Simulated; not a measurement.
**ZnSe2 and its competing phases**

All numbers below come from an electronic-structure code, DFT PBE, scalar-relativistic, plane waves, PAW. Settings: cutoff 420 eV, Γ-centred meshes spaced at most about 0.3 Å⁻¹, and about 0.25 Å⁻¹ or finer for metals (2π included), Gaussian smearing. No spin polarisation.

The zero of energy is the elements' standard structures at the same level; no fitted shifts are applied.

Temperature and zero-point effects are left out. The reference form of Se is held partly by dispersion forces, which this level lacks.

The competitors are the elements and 2 reference phases of this chemical system (from databases or known types: ZnSe, ZnSe2), relaxed at the same level; other known phases may be missing.

The candidate was reached from: random cell.

```yaml
crystal:
  lattice:
    - [5.48665, 0.00000, 0.00000]
    - [0.00000, 5.48665, 0.00000]
    - [0.00000, 0.00000, 5.48665]
  atoms:
    - { symbol: Zn, position: [0.00000, 0.00000, 0.00000] }
    - { symbol: Zn, position: [0.50000, 0.50000, 0.50000] }
    - { symbol: Se, position: [0.25000, 0.25000, 0.25000] }
    - { symbol: Se, position: [0.75000, 0.75000, 0.25000] }
    - { symbol: Se, position: [0.75000, 0.25000, 0.75000] }
    - { symbol: Se, position: [0.25000, 0.75000, 0.75000] }
```

The lowest competing mixture at this composition:

```tsv
phase	space group	source	share of atoms	ΔE_f (eV/atom)
Se	-	element	0.3333	0.000
ZnSe	F-43m (No. 216)	Materials Project	0.6667	-0.713
```

Question: What are the hull's energy here, the candidate's formation energy and its margin?

Answer: The hull lies at -0.475 eV/atom, the weighted sum of the last column. The candidate has 0.309 eV/atom, which is 0.78 eV/atom above it. The candidate matches no cell in the subsets of the Crystallography Open Database and the Materials Project at hand. A phase this far over the hull is unlikely to be made. Shaken at random and relaxed again it fell by 0.59 eV/atom, so it probably isn't a firm minimum. It has the anti-cuprite type.
